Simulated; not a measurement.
Input file:

```yaml
crystal:
  lattice:
    - [4.4039813486, 0.0, 0.0]
    - [0.0, 4.4039813486, 0.0]
    - [0.0, 0.0, 4.4039813486]
  atoms:
    - { symbol: Li, position: [0.5, 0.5, 0.5] }
    - { symbol: In, position: [0.5, 0.0, 0.0] }
    - { symbol: In, position: [0.0, 0.5, 0.0] }
    - { symbol: In, position: [0.0, 0.0, 0.5] }
basis:
  ecutwfc: 500
kpoints:
  mp_grid: { grid: [10, 10, 10] }
hamiltonian:
  xc: r2scan
scf:
  occupations: { method: gaussian, width: 0.1 }
output:
  forces: true
  stress: true
  eigenvalues: true
```

Run as
```bash
dft run input.yaml --threads 1 --pin off --max-ram 1331MiB --backend cpu --events-out ev --progress --plain --runs-dir out
```

The calculation used an electronic-structure code, DFT r2SCAN, scalar-relativistic, plane waves, PAW.

Part of what the program printed, abridged (final results; tables in files aren't shown):

```
SCF 1 converged in 7 iterations: F = -17041.322484 eV  dr2 = 3.85e-8
SCF converged after 7 iterations
Free energy (F): -17041.322484 eV
Harris-Foulkes:  -17041.322484 eV  (|F-HF|=7.09e-9)
Internal energy: -17041.315877 eV  (E = F + TS)
E sigma→0 (E₀):  -17041.319180 eV
Entropy (-TS):   -0.006607 eV (-1.652 meV/atom)
Fermi energy:    10.241296 eV
--- Per-component energies (eV) ---
  E_band       = -169.481952
  E_kinetic    = 751.178550
  E_local      = -3463.089953  (includes V_loc(G=0)·N_el)
  E_nonlocal   = 1066.626017
  E_hartree    = 1368.859778
  E_xc         = -616.028744
  E_vxc        = -339.790442  (∫ρ·V_xc dr)
  E_paw        = -12569.761840  (= ΣΔE_a)
  E_vpaw       = -946.161033  (= ΣTr[D̂ρ^β])
  E_aug_tail   = -0.000070  (compensation charges beyond the density's cutoff)
  E_vtau       = 24.038886  (kinetic-family band-sum trace: ∫τ·v_τ [+ j·A + Jᵃ·Aᵃ] dr)
  E_ewald      = -3581.996252
  E_core_change = 2.896638  (= ΣΔE_core)
  E_smearing   = -0.006607  (= −TS)
--- Forces (eV/Å), atoms counted from 1 ---
  atom   1  Li     0.00000000     0.00000000     0.00000000
  atom   2  In     0.00000000     0.00000000     0.00000000
  atom   3  In     0.00000000     0.00000000     0.00000000
  atom   4  In     0.00000000     0.00000000     0.00000000
--- Stress (GPa, compression-positive) ---
        3.340054       0.000000       0.000000
        0.000000       3.340054       0.000000
        0.000000       0.000000       3.340054
  P = ⅓ Tr σ = 3.3401 GPa (33.401 kbar)
--- Band table (eV; the first three rows and the last of 56) ---
  k-point 0: bands = ["-38.4546", "-5.5381", "-5.5325", "-5.5325", "-5.5325", "-5.2835", "-5.2835", "-5.0011", "-5.0011", "-5.0011", "-4.8729", "-4.8729", "-4.7173", "-4.6461", "-4.6461", "-4.6461", "-0.1162", "8.0545", "8.0545", "8.0545", "8.9006", "8.9006", "13.3132", "15.7037", "15.7037", "15.7037"]
  k-point 1: bands = ["-38.4546", "-5.5287", "-5.5230", "-5.5148", "-5.5148", "-5.2803", "-5.2702", "-5.0050", "-5.0026", "-5.0026", "-4.8848", "-4.8726", "-4.7278", "-4.6705", "-4.6705", "-4.6461", "-0.0355", "6.9317", "8.1611", "8.1611", "8.9609", "10.0005", "13.5199", "15.1969", "15.2818", "15.2818"]
  k-point 2: bands = ["-38.4546", "-5.5186", "-5.4808", "-5.4630", "-5.4630", "-5.2715", "-5.2325", "-5.0154", "-5.0071", "-5.0071", "-4.9194", "-4.8720", "-4.7582", "-4.7389", "-4.7389", "-4.6461", "0.2056", "5.5645", "8.4746", "8.4746", "9.1385", "11.1832", "14.1908", "14.1908", "14.1912", "14.1928"]
  k-point 55: bands = ["-38.4545", "-5.3820", "-5.3820", "-5.3820", "-5.3410", "-5.2629", "-5.2629", "-5.2629", "-4.9656", "-4.9656", "-4.9656", "-4.9252", "-4.9252", "-4.7074", "-4.7074", "-4.7074", "5.8404", "5.8412", "5.8412", "5.8412", "6.9199", "6.9199", "6.9199", "12.2436", "20.9375", "20.9375"]
```

The calculation finished and met its thresholds.

The r2SCAN single point behind this (4 atoms in its input) took 31 s (wall time) on one thread (processor not recorded). The program was a development build.
